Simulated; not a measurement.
**CaCr: forces and stress**

The cell: CaCr in a generated model structure, strained or displaced out of its symmetry, 2 atoms, 19.83 Å³ an atom.

```
Cr Ca
1.0
    -1.22054   -2.59190   -1.35838
    -0.74631    2.78127   -1.00768
     3.74696   -0.25745   -2.93738
Cr Ca
1 1
Direct
  0.95348 0.96358 0.63153
  0.32704 0.61394 0.16146
```

DFT with all electrons, LAPW (development build of 0.2); PBE, scalar-relativistic, point nuclei, basis target 0.25 meV an atom. Sampling: 3×3×2 (shift 0.0, 0.0, 0.5) k-points, Fermi–Dirac smearing of 0.15 eV. No spin polarisation. With so few k-points the values aren't converged over the zone. The cell may be magnetic, which this run leaves out. Atoms are numbered as listed.

Problem. Predict forces, stress and pressure.

Solution. 
| atom | Fx (eV/Å) | Fy (eV/Å) | Fz (eV/Å) |
| --- | --- | --- | --- |
| Cr1 | 0.657 | -0.200 | -0.507 |
| Ca2 | -0.657 | 0.200 | 0.507 |

Pressure 1.65 GPa; stress xx yy zz yz xz xy (GPa, compression positive): 3.71 -2.67 3.91 0.40 -3.31 0.01.

Time and hardware: the PBE single point behind this (2 atoms in its input) took 3 s (wall time) on one thread (processor not recorded). Command: `dft run in.yaml --backend cpu --pin off --plain --threads 1 --events-out e.ndjson --runs-dir o`. The host was shared with other jobs, which can slow a run.
